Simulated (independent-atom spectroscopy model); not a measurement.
**ThS: X-ray fluorescence**

Material: ThS, density 9.561 g/cm³ (from a cell in the Crystallography Open Database). Calculated with the Sherman equation for a thick sample under monochromatic light: primary fluorescence only, ideal detector. Only a fixed set of main lines is modelled (Kα, Kβ; from Sc Lℓ, Lη, Lα, Lβ1-4,6,15, Lγ1-3; from Gd Mα and Mβ, which are rough), and Siegbahn partners within 80 eV are merged at their weighted mean. Lines under 1 keV or 0.3 % are left out.

Conditions: 30 keV photons, incidence 45°, take-off 45° from the surface.

| energy (keV) | assignment | relative intensity | depth (μm) |
| --- | --- | --- | --- |
| 2.996 | Th Mα1,2 | 2.8 | 0.89 |
| 3.147 | Th Mβ | 2.2 | 0.99 |
| 11.118 | Th Lℓ | 5.0 | 4.8 |
| 12.809 | Th Lα2 | 11.1 | 6.3 |
| 12.968 | Th Lα1 | 100.0 | 6.4 |
| 14.511 | Th Lη | 2.3 | 7.8 |
| 14.970 | Th Lβ6 | 2.2 | 8.2 |
| 15.619 | Th Lβ2,15 | 30.9 | 8.7 |
| 15.641 | Th Lβ4 | 9.5 | 8.7 |
| 16.202 | Th Lβ1 | 97.1 | 9.2 |
| 16.426 | Th Lβ3 | 5.4 | 5.5 |
| 18.980 | Th Lγ1 | 16.8 | 7.2 |
| 19.304 | Th Lγ2 | 2.1 | 7.4 |
| 19.505 | Th Lγ3 | 2.3 | 7.5 |

The depth is the 1/e sampling depth of each line in this geometry.

No peak is listed for S: its lines are not excited, lie outside the range or fall under the cut.
